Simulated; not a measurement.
With the unnamed program at the PBE level (PAW), MgTiNO in the tetragonal phase (P4/nmm; Ti on 2c, N on 2c, Mg on 2c, O on 2c) relaxes to a = 2.978 Å, c = 8.723 Å. Ti has 6 nearest neighbours from 2.10 Å (octahedral); N has 6 nearest neighbours from 2.10 Å (octahedral); Mg has 6 nearest neighbours from 2.11 Å (octahedral); O has 6 nearest neighbours from 2.11 Å (octahedral). Its formation energy from the elements is -2.12 eV/atom, with no fitted shifts.

Electronic character: metallic (no gap). The magnetic state found is non-magnetic (starting moments vanished).

The bulk modulus is 190 GPa.

The start of the workflow was typed in or built on a structure type; neither database checked (COD, Materials Project) lists it. Whether it is the stable phase at ambient conditions was not checked. Symmetry was held in the PBE relaxation; whether a distortion lowers the energy is not shown. The workflow began spin-polarised and lost its moments. The compound may be a true metal, but semilocal functionals without U, or a wrong spin order, can also close a gap. The references are the lowest solids computed at this level, not always the standard phases (solids in place of the gases).

Potentials: the earlier of the program's two PAW sets.
